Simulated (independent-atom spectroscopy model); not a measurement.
**Electron backscattering and penetration of Ba₃La₃Cu₆O₁₄**

Material: Ba₃La₃Cu₆O₁₄, density 6.53 g/cm³ (from a DFT-relaxed cell). Monte Carlo simulation with 6000 electron tracks, free-atom Dirac elastic cross sections and the Joy-Luo stopping power; no straggling, secondaries or channelling.

Beam tilt 0° from the normal.

```
beam (keV)  backscatter coefficient  mean exit energy / beam energy  depth holding 99 % of tracks (nm)  median deposition depth (nm)  radius holding 90 % of exits (nm)
         2                     0.32                            0.70                                 42                            13                                 20
         3                     0.32                            0.70                                 75                            23                                 37
        10                     0.33                            0.71                                460                           140                                250
```

Run: 0.43 s of CPU time on 1 thread of Intel(R) Xeon(R) Processor @ 2.60GHz (shared host), peak memory 0.87 GiB.
